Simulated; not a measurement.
HfO₂:
```
CELL_PARAMETERS angstrom
      5.52702     0.00000     0.00000
      0.00000     3.29377     0.00000
      0.00000     0.00000     6.45304
ATOMIC_POSITIONS crystal
  Hf 0.75318 0.25000 0.11130
  Hf 0.24682 0.75000 0.88870
  Hf 0.74682 0.75000 0.61130
  Hf 0.25318 0.25000 0.38870
  O  0.97639 0.75000 0.33944
  O  0.02361 0.25000 0.66056
  O  0.52361 0.25000 0.83944
  O  0.47639 0.75000 0.16056
  O  0.85965 0.75000 0.92544
  O  0.14035 0.25000 0.07456
  O  0.64035 0.25000 0.42544
  O  0.35965 0.75000 0.57456
```

Relaxed with PBEsol.

Problem. Decompose the optical modes at the zone centre into irreducible representations, and say which are infrared and Raman allowed.

Solution. Point group mmm: Γ_opt = 6Ag + 3Au + 3B1g + 5B1u + 6B2g + 2B2u + 3B3g + 5B3u. Infrared: B1u, B2u, B3u. Raman: Ag, B1g, B2g, B3g.

Problem. Assign frequencies (DFPT, plane-wave PAW PBEsol; without the LO–TO term).

Solution. Au 83, B3g 108, Ag 117, B1g 122, B1u 129, B3u 167, Ag 173, B2g 210, B2g 250, B1u 265, B2u 269, B3u 308, Au 310, Ag 357, B2g 373, B3u 378, B1g 381, B1u 409, B3g 414, Ag 446, Au 476, B3u 512, B2u 538, B2g 547, B2g 560, Ag 564, B1g 599, B3g 601, B1u 603, Ag 622, B1u 635, B2g 656, B3u 690 cm⁻¹.

Subscripts of B labels follow the axes of the standard setting.

Space group Pnma. The workflow started from a Materials Project entry (that database holds measured and hypothetical structures alike); the Crystallography Open Database copy checked does not list it. It is not the phase usual at ambient conditions (space group No. 14, 29). Symmetry was held in the PBEsol relaxation; its stability against distortions is not shown here. No spin polarisation was allowed. Spin–orbit coupling is left out wherever it is not named.

Potentials: the later of the program's two PAW sets.
